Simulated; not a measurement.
A run. Input:

Input:
```yaml
crystal:
  lattice:
    - [0.0, 3.0539087588, 3.0539087588]
    - [3.0539087588, 0.0, 3.0539087588]
    - [3.0539087588, 3.0539087588, 0.0]
  atoms:
    - { symbol: In, position: [0.25, 0.25, 0.25] }
    - { symbol: As, position: [0.0, 0.0, 0.0] }
kpoints:
  mp_grid: { grid: [8, 8, 8] }
  band_path:
    path:
      - [[0.0, 0.0, 0.0], [0.5, 0.0, 0.5], [0.625, 0.25, 0.625]]  # Γ-X-U
      - [[0.375, 0.375, 0.75], [0.0, 0.0, 0.0], [0.5, 0.5, 0.5], [0.5, 0.25, 0.75], [0.5, 0.0, 0.5]]  # K-Γ-L-W-X
      - [VBM, CBM]
    npoints: 18
hamiltonian:
  xc: r2scan
  pseudopotentials: { paw: { folder: ./paw }, kind: paw }
scf:
  n_extra_bands: 8
  convergence: { dr2_threshold: 0.0000000001 }
  occupations: { method: fixed }
checkpoint: { write: static.run }
output:
  forces: true
  stress: true
  eigenvalues: true
  cutoff_correction: 700 eV
  dos:
    e_range: [-15.0, 12.0]
    de: 0.05
    nscf_kmesh: { grid: [12, 12, 12] }
    projected: { site_lists: { cell: [As, In] } }
```

Output (shortened):

```
Pseudopotential: In, paw, valence charge 13
Pseudopotential: As, paw, valence charge 15
Functional definition: r2SCAN
Crystal: 2 atoms, lattice volume = 56.964 Å³
Basis set: ecut = 500 eV, 1459 PW (Γ), exchange–correlation on 128×128×128 points (64 copies of the dense FFT grid, shifted against one another)
Bands: 22, of which v1, the nominal top of the filled ones, is band 14 counted from 1 (13 counted from 0)
Symmetry: 24 space group operations
Space group: F-43m (ITA 216), of the structure as read, at distance tolerance 3.8e-5 Å
k-points: 29 of 512 (time reversal used)
iter 1 solved again at ethr=1.66e-3 eV; its pass at ethr=3.10e-3 eV (dr2=4.65e-1 eV) is discarded
SCF iter   1: F=—  HF=-10477.235268 eV  |F-HF|=—  |Δ(HF+E_count)|=         —  Δρ=3.19e-2  dr2=4.66e-1  dr2_τ=1.07e-2  ethr=1.66e-3  ⟨swp⟩=1.0  Hψ=3601  notcnv=0  defer=102
preconditioner: auto → none
SCF iter   2: F=—  HF=-10477.239655 eV  |F-HF|=—  |Δ(HF+E_count)|=   4.39e-3  Δρ=1.49e-2  dr2=8.53e-2  dr2_τ=1.07e-3  ethr=1.66e-3  ⟨swp⟩=2.4  Hψ=662  notcnv=0  defer=166
SCF iter   3: F=—  HF=-10477.248887 eV  |F-HF|=—  |Δ(HF+E_count)|=   9.23e-3  Δρ=2.52e-3  dr2=6.13e-3  dr2_τ=1.55e-4  ethr=3.05e-4  ⟨swp⟩=2.3  Hψ=1031  notcnv=0  defer=161
SCF iter   4: F=—  HF=-10477.246285 eV  |F-HF|=—  |Δ(HF+E_count)|=   2.60e-3  Δρ=7.64e-4  dr2=2.13e-4  dr2_τ=6.17e-6  ethr=2.19e-5  ⟨swp⟩=3.0  Hψ=1063  notcnv=0  defer=169
SCF iter   5: F=—  HF=-10477.246298 eV  |F-HF|=—  |Δ(HF+E_count)|=   1.37e-5  Δρ=2.41e-4  dr2=1.06e-5  dr2_τ=4.09e-7  ethr=7.61e-7  ⟨swp⟩=2.0  Hψ=858  notcnv=0  defer=169
SCF iter   6: F=—  HF=-10477.246308 eV  |F-HF|=—  |Δ(HF+E_count)|=   9.26e-6  Δρ=5.75e-5  dr2=9.52e-7  dr2_τ=2.58e-8  ethr=3.78e-8  ⟨swp⟩=2.9  Hψ=926  notcnv=0  defer=101
SCF iter   7: F=—  HF=-10477.246305 eV  |F-HF|=—  |Δ(HF+E_count)|=   2.98e-6  Δρ=3.65e-6  dr2=9.59e-9  dr2_τ=1.25e-10  ethr=3.40e-9  ⟨swp⟩=2.0  Hψ=883  notcnv=0  defer=98
SCF iter   8: F=—  HF=-10477.246305 eV  |F-HF|=—  |Δ(HF+E_count)|=   4.47e-9  Δρ=8.88e-7  dr2=6.58e-10  dr2_τ=1.94e-11  ethr=3.42e-11  ⟨swp⟩=2.8  Hψ=990  notcnv=0  defer=98
SCF iter   9: F=-10477.246305 eV  HF=-10477.246305 eV  |F-HF|=1.27e-11  |Δ(HF+E_count)|=  2.22e-10  Δρ=1.49e-7  dr2=1.53e-11  dr2_τ=2.52e-13  ethr=1.00e-12  ⟨swp⟩=10.8  Hψ=3644  notcnv=0
SCF 1 converged in 9 iterations: F = -10477.246305 eV  dr2 = 1.53e-11
NSCF: frozen V_eff on 16 k-points
NSCF: frozen V_eff on 16 k-points
NSCF: frozen V_eff on 9 k-points
NSCF: frozen V_eff on 2 k-points
NSCF: frozen V_eff on 2 k-points
NSCF: frozen V_eff on 2 k-points
NSCF: frozen V_eff on 2 k-points
NSCF: frozen V_eff on 2 k-points
NSCF: frozen V_eff on 2 k-points
NSCF: frozen V_eff on 2 k-points
NSCF: frozen V_eff on 2 k-points
NSCF: frozen V_eff on 129 k-points
NSCF: frozen V_eff on 72 k-points
SCF converged after 9 iterations
Free energy (F): -10477.246305 eV
Harris-Foulkes:  -10477.246305 eV  (|F-HF|=1.27e-11)
Internal energy: -10477.246305 eV  (E = F + TS)
E sigma→0 (E₀):  -10477.246305 eV
Estimated correction to a cutoff of 700 eV: -0.000969 eV
Fermi energy:    7.051992 eV
--- Per-component energies (eV) ---
  E_band       = -344.736216
  E_kinetic    = 315.815693
  E_local      = -3519.951559  (includes V_loc(G=0)·N_el)
  E_nonlocal   = -65.667715
  E_hartree    = 1749.397914
  E_xc         = -197.327255
  E_vxc        = -172.460200  (∫ρ·V_xc dr)
  E_paw        = -6260.944684  (= ΣΔE_a)
  E_vpaw       = -411.901471  (= ΣTr[D̂ρ^β])
  E_aug_tail   = -0.000046  (compensation charges beyond the density's cutoff)
  E_vtau       = 10.633082  (kinetic-family band-sum trace: ∫τ·v_τ [+ j·A + Jᵃ·Aᵃ] dr)
  E_ewald      = -2498.076808
  E_core_change = -0.491845  (= ΣΔE_core)
  E_smearing   =  0.000000  (= −TS)
  E_closure    = 0.000000  (closes the sum)
  Σ components = -10477.246305   (vs F -10477.246305, Δ=0.00e0)
  [band-id]    e_kinetic+e_local+e_nonlocal+2·e_hartree+e_vxc+e_vpaw+e_augmentation_tail+e_vtau = -344.736387   (vs E_band -344.736216, Δ=-1.71e-4)
--- Forces (eV/Å), atoms counted from 1 ---
  atom   1  In     0.00000000     0.00000000     0.00000000
  atom   2  As     0.00000000     0.00000000     0.00000000
  max |Σ_I F_I| component: 2.17e-16 eV/Å
--- Stress (GPa, compression-positive) ---
       -0.006358       0.000000       0.000000
        0.000000      -0.006358       0.000000
        0.000000       0.000000      -0.006358
  P = ⅓ Tr σ = -0.0064 GPa (-0.064 kbar)
--- Band table (eV; the first three rows and the last of 29) ---
  k-point 0: bands = ["-28.5310", "-28.5310", "-28.5310", "-28.5220", "-28.5220", "-7.7727", "-7.7727", "-7.7727", "-7.6465", "-7.6465", "-5.0462", "7.0520", "7.0520", "7.0520", "7.1347", "11.3167", "11.3167", "11.3167", "15.0170", "17.1980", "17.1980", "18.0865"]
  k-point 1: bands = ["-28.5310", "-28.5309", "-28.5309", "-28.5220", "-28.5220", "-7.7918", "-7.7670", "-7.7670", "-7.6466", "-7.6466", "-4.8853", "5.2526", "6.8668", "6.8668", "8.3771", "11.4528", "11.5943", "11.5943", "15.8582", "16.3323", "16.3323", "17.4926"]
  k-point 2: bands = ["-28.5310", "-28.5308", "-28.5308", "-28.5220", "-28.5220", "-7.8350", "-7.7547", "-7.7547", "-7.6453", "-7.6453", "-4.4464", "3.4060", "6.4960", "6.4960", "8.5818", "12.0290", "12.0290", "12.5446", "15.9004", "16.0879", "16.0879", "18.8794"]
  k-point 28: bands = ["-28.5309", "-28.5309", "-28.5304", "-28.5220", "-28.5217", "-7.9274", "-7.7226", "-7.6999", "-7.6608", "-7.6383", "-3.0207", "1.3979", "4.1469", "4.2509", "11.5175", "11.6334", "12.4665", "13.5466", "17.3504", "19.2382", "19.3916", "19.7363"]
```

Cost: roughly 25 core-seconds on shared cores.

The r²SCAN relaxation kept the symmetry of its start; phonons on a q-mesh show no instability. Spin–orbit coupling is left out wherever it is not named.

Potentials: the earlier of the program's two PAW sets. The files were generated under PBE; for other functionals the program regenerates the frozen cores, and for LDA and PBEsol the local potential too.

The program is a plane-wave DFT code.
